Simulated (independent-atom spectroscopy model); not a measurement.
# Angle-resolved photoemission from 1.6 nm TiSi₂ on GaN

Simulated: angle-resolved photoelectron peak ratio of a uniform film on a substrate, with effective attenuation lengths from TPP-2M inelastic mean free paths (nominal band gaps) corrected for elastic scattering by the single-scattering albedo, Dirac-Hartree-Slater cross sections, magic-angle geometry in the dipole approximation. Angles are from the surface normal. Film TiSi₂ (3.62 g/cm³) on GaN (6.15 g/cm³), photon energy 1253.6 eV, peaks Ti 2p3/2 (film) and Ga 3p3/2 (substrate).

Attenuation lengths: 1.54 nm for the film peak in the film, 2.11 nm for the substrate peak in the film and 1.76 nm in the substrate.

The ratio is R = R∞·[1 − exp(−d/(L_f cos θ))]/exp(−d/(L_s cos θ)), with L_f and L_s the first two lengths and R∞ = 1.099 the ratio of the bulk signals, which holds the third.

```
emission angle (°)  film/substrate ratio
                 0                  1.51
                10                  1.54
                20                  1.64
                30                  1.84
                40                  2.19
                45                  2.47
                50                  2.86
                55                  3.44
```
